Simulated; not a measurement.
Ga (space group P2_1/m)

```yaml
crystal:
  lattice:
    - [2.77331, 0.00000, 0.00000]
    - [0.00000, 3.28277, 0.00000]
    - [-1.37949, 0.00000, 3.94195]
  atoms:
    - { symbol: Ga, position: [0.86447, 0.25000, 0.23062] }
    - { symbol: Ga, position: [0.13553, 0.75000, 0.76938] }
```

The slice is a (001) plane (indices of the conventional cell) through the point (0.864, 0.250, 0.231) (fractional), spanned by u = [100] and v = [010] in vectors of this cell: u (2.77 Å) and v (3.28 Å, at 90° to u). It covers one period; positions are fractions (u, v).

Calculation: PBEsol (plane waves to 420 eV, PAW, scalar-relativistic). k mesh 18×14×12. These are valence fields of a PAW run, semicore shells included where kept as valence: close to a nucleus they are smooth pseudo fields. Ga was relaxed with its symmetry unable to fall. This structure of Ga comes from the Materials Project and wasn't matched to a measured cell, so whether it has been observed is unchecked.

Three fields on this plane, each scaled to ten steps between its own extremes (0 low, 9 high; the total valence density on a logarithmic scale, the potential cut 8 eV below its top; x marks points blanked near nuclei; v = 0 in the bottom row):

Map A
```
|xxxxxxxxx0245420xxxxxxxx|
|xxxxxxxxx0345430xxxxxxxx|
|xxxxxxxxx1455541xxxxxxxx|
|xxxxxxxx024666420xxxxxxx|
|xxxxxxxx145676541xxxxxxx|
|xxxxxxx03567776530xxxxxx|
|xxxxx003567888765300xxxx|
|xxxx01356788888765310xxx|
|001234567889998876543210|
|344456778899999887765444|
|666677888999999988877666|
|777788899999999999888777|
|888888999999999999988888|
|888889999999999999998888|
|888888999999999999988888|
|777788899999999999888777|
|666677888999999988877666|
|344456778899999887765444|
|001234567889998876543210|
|xxxx01356788888765310xxx|
|xxxxx003567888765300xxxx|
|xxxxxxx03567776530xxxxxx|
|xxxxxxxx145676541xxxxxxx|
|xxxxxxxx024666420xxxxxxx|
|xxxxxxxxx1455541xxxxxxxx|
|xxxxxxxxx0345430xxxxxxxx|
|xxxxxxxxx0245420xxxxxxxx|
|xxxxxxxxx0245420xxxxxxxx|
```

Map B
```
|xxxxxxxxx6799976xxxxxxxx|
|xxxxxxxxx6799976xxxxxxxx|
|xxxxxxxxx6799976xxxxxxxx|
|xxxxxxxx567888765xxxxxxx|
|xxxxxxxx567777765xxxxxxx|
|xxxxxxx56677677665xxxxxx|
|xxxxx455666555666554xxxx|
|xxxx45555554445555544xxx|
|444455554433333445555444|
|445555443222222234455554|
|444444322111111122344444|
|444332211100000111223334|
|333222110000000001122233|
|222221110000000001112222|
|333222110000000001122233|
|444332211100000111223334|
|444444322111111122344444|
|445555443222222234455554|
|444455554433333445555444|
|xxxx45555554445555544xxx|
|xxxxx455666555666554xxxx|
|xxxxxxx56677677665xxxxxx|
|xxxxxxxx567777765xxxxxxx|
|xxxxxxxx567888765xxxxxxx|
|xxxxxxxxx6799976xxxxxxxx|
|xxxxxxxxx6799976xxxxxxxx|
|xxxxxxxxx6799976xxxxxxxx|
|xxxxxxxxx6799976xxxxxxxx|
```

Map C
```
|xxxxxxxxx9877789xxxxxxxx|
|xxxxxxxxx9877789xxxxxxxx|
|xxxxxxxxx8776778xxxxxxxx|
|xxxxxxxx987666789xxxxxxx|
|xxxxxxxx876555678xxxxxxx|
|xxxxxxx87654445678xxxxxx|
|xxxxx987654434456789xxxx|
|xxxx87654433333445678xxx|
|888776543322222334567788|
|666554432211111223445566|
|555443322110001122334455|
|444332211000000011223344|
|333322111000000011122333|
|333222110000000001122233|
|333322111000000011122333|
|444332211000000011223344|
|555443322110001122334455|
|666554432211111223445566|
|888776543322222334567788|
|xxxx87654433333445678xxx|
|xxxxx987654434456789xxxx|
|xxxxxxx87654445678xxxxxx|
|xxxxxxxx876555678xxxxxxx|
|xxxxxxxx987666789xxxxxxx|
|xxxxxxxxx8776778xxxxxxxx|
|xxxxxxxxx9877789xxxxxxxx|
|xxxxxxxxx9877789xxxxxxxx|
|xxxxxxxxx9877789xxxxxxxx|
```

Problem. Assign the maps to these fields: electron localisation function (ELF); valence electron density; electrostatic potential energy of an electron, from the cell's mean.

Solution. A is the electrostatic potential energy of an electron, from the cell's mean; B is the electron localisation function (ELF); C is the valence electron density.
